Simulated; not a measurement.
Polymorphs of ZrSi, each relaxed with PBE in a plane-wave PAW code:

A: P6/mmm, a = b = 6.2645 Å, c = 4.0213 Å, α = β = 90.00°, γ = 120.00°

B: Cmcm, a = 3.7728 Å, b = 9.9601 Å, c = 3.7698 Å, α = 90.00°, β = 90.00°, γ = 90.00°

C: I4_1md, a = 3.4515 Å, b = 3.4515 Å, c = 13.6746 Å, α = 90.00°, β = 90.00°, γ = 90.00°

D: P-6m2, a = 3.1622 Å, b = 3.1622 Å, c = 4.3294 Å, α = 90.00°, β = 90.00°, γ = 120.00°

E: NiAs type (P6_3/mmc), a = 3.7399 Å, b = 3.7399 Å, c = 6.8291 Å, α = 90.00°, β = 90.00°, γ = 120.00°

F: rock salt (Fm-3m), a = b = c = 5.397 Å, α = β = γ = 90.00°

Q: Rank these by energy per atom at 0 K (lowest first), as PBE gives it.

A: B (+0 meV/atom), F (+242 meV/atom), E (+443 meV/atom), D (+547 meV/atom), C (+588 meV/atom), A (+820 meV/atom)

Constructed cells (a structure type filled with these elements, in neither database checked): A; C; D; E; F. Standing as an ambient phase not checked: B. All cells were relaxed under the symmetry of their starts (and spin orders); stability against distortions was not tested throughout. Rows with no word on spin ran without spin polarisation. Scalar-relativistic: spin–orbit coupling is off unless named, which matters more the heavier the elements.

Energies hold the estimated change up to a 700 eV cutoff; steps of a few meV lie near the error of the meshes.

Potentials: the later of the program's two PAW sets.
